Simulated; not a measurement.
### Question
Each is relaxed and computed with r²SCAN (plane waves, PAW). Which is the only metal?
A) SiGe3, P-4m2 (Si on 1a, Ge on 2g, Ge on 1c)
B) GeTePt, P2_13 (Ge on 4a, Te on 4a, Pt on 4a)
C) AlGaAs2, R3m (Al on 3a, Ga on 3a, As on 3a, As on 3a)
D) LaAl2Ge2, P-3m1 (La on 1a, Al on 2d, Ge on 2d)

### Answer
D, LaAl2Ge2, P-3m1 (La on 1a, Al on 2d, Ge on 2d). LaAl2Ge2: metal; AlGaAs2: gap 1.35 eV (direct); SiGe3: gap 0.56 eV (indirect); GeTePt: gap 0.37 eV (indirect). Typed or built starts, not in the databases checked: SiGe3, P-4m2 (Si on 1a, Ge on 2g, Ge on 1c). Standing as an ambient phase not checked: LaAl2Ge2, P-3m1 (La on 1a, Al on 2d, Ge on 2d); AlGaAs2, R3m (Al on 3a, Ga on 3a, As on 3a, As on 3a); GeTePt, P2_13 (Ge on 4a, Te on 4a, Pt on 4a). Perhaps ordered models of mixed-site phases: AlGaAs2, R3m (Al on 3a, Ga on 3a, As on 3a, As on 3a). All cells were relaxed under the symmetry of their starts (and spin orders); stability against distortions was not tested throughout. Rows with no word on spin ran without spin polarisation. Spin–orbit coupling is left out wherever it is not named.

Potentials: the earlier of the program's two PAW sets. The files were generated under PBE; for other functionals the program regenerates the frozen cores, and for LDA and PBEsol the local potential too.
